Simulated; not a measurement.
SiGe:
```
CELL_PARAMETERS angstrom
      3.54744     0.00000     0.00000
     -1.77372     3.07217     0.00000
      0.00000     0.00000     6.43774
ATOMIC_POSITIONS crystal
  Ge 0.00000 0.00000 0.00000
  Ge 0.00000 0.00000 0.50000
  Si 0.33333 0.66667 0.25000
  Si 0.66667 0.33333 0.75000
```

Relaxed with PBEsol.

**Question.** Decompose the optical modes at the zone centre into irreducible representations, and say which are infrared and Raman allowed.

**Answer.** Point group 6/mmm: Γ_opt = A2u + B1g + B2u + E1u + E2g + E2u. Infrared: A2u, E1u. Raman: E2g.

**Question.** Assign frequencies (DFPT, DFT-PBEsol with PAW potentials).

**Answer.** E2u 86, B2u 151, E2g 194, A2u 198, E1u 212, B1g 244 cm⁻¹.

Subscripts of B labels follow the axes of the standard setting.

Space group P6_3/mmc (NiAs type). The cell is a constructed one: a structure type filled with these elements; neither database checked (COD, Materials Project) lists it. Whether it is the stable phase at ambient conditions was not checked. The cell was relaxed with PBEsol under the symmetry of its start; of distortions, only those at the zone centre were tested. As this level gives no gap, phonon frequencies hold no LO–TO term and depend on the k-mesh and smearing (Fermi–Dirac, 0.1 eV here).

Potentials: the earlier of the program's two PAW sets. The files were generated under PBE; for other functionals the program regenerates the frozen cores, and for LDA and PBEsol the local potential too.
